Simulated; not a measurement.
# Stress against strain in Zr

```
CELL_PARAMETERS angstrom
3.23200 0.00000 0.00000
-1.61600 2.79899 0.00000
0.00000 0.00000 5.14700
ATOMIC_POSITIONS crystal
Zr 0.33333 0.66667 0.25000
Zr 0.66667 0.33333 0.75000
```

Atoms are numbered in the order listed.

The geometry is COD entry 9008523, unchecked; take it as a test cell.

These are results of DFT, LDA, all-electron LAPW, scalar-relativistic, not measurements.

The runs use a Γ-centred 13×13×7 k mesh, Fermi–Dirac smearing of 0.03 eV, basis error target 0.25 meV/atom, no spin polarisation.

The strain is applied along the Cartesian axes of the cell as listed (the other components stay zero). Fractional coordinates are held (clamped ions).

σ is the change of stress from the unstrained cell, whose pressure is -6.09 GPa (positive in compression); in σ tension is positive, so slopes are stress–strain coefficients at that pressure. In a metal the k mesh adds noise.

Only quantities that a quadratic follows smoothly over the whole series are listed; rougher ones are left out.

| εxx = εyy | σzz (GPa) | σxx (GPa) |
| --- | --- | --- |
| -0.0200 | -2.66 | -3.98 |
| 0.0000 | 0.00 | 0.00 |
| 0.0100 | 1.17 | 1.76 |
| 0.0200 | 2.26 | 3.37 |

Fit the series and read off the stiffness at zero strain.

Least-squares fits y = p0 + p1 x + p2 x² to the rows give σzz (GPa): p1 = 123, p2 = -490; σxx (GPa): p1 = 184, p2 = -760. So C13 + C23 = 123 GPa and C11 + C12 = 184 GPa, for these axes.

One run, at εxx = εyy = -0.0100, is withheld. Predict its row.

The fits give -1.28, -1.91; the run gave -1.27, -1.92.

Timing: 5 timed runs behind this (inputs of 2 atoms) took 14 to 38 s of wall time each (median 14 s), on one thread of Arm Neoverse V1 or Intel Xeon 6975P-C (Granite Rapids). Launch command: `dft run input.yaml --threads 1 --pin off --max-ram 3072MiB --backend cpu --events-out ev --progress --plain --runs-dir out`. The hosts were shared, so the times are rough. The program was a development build.
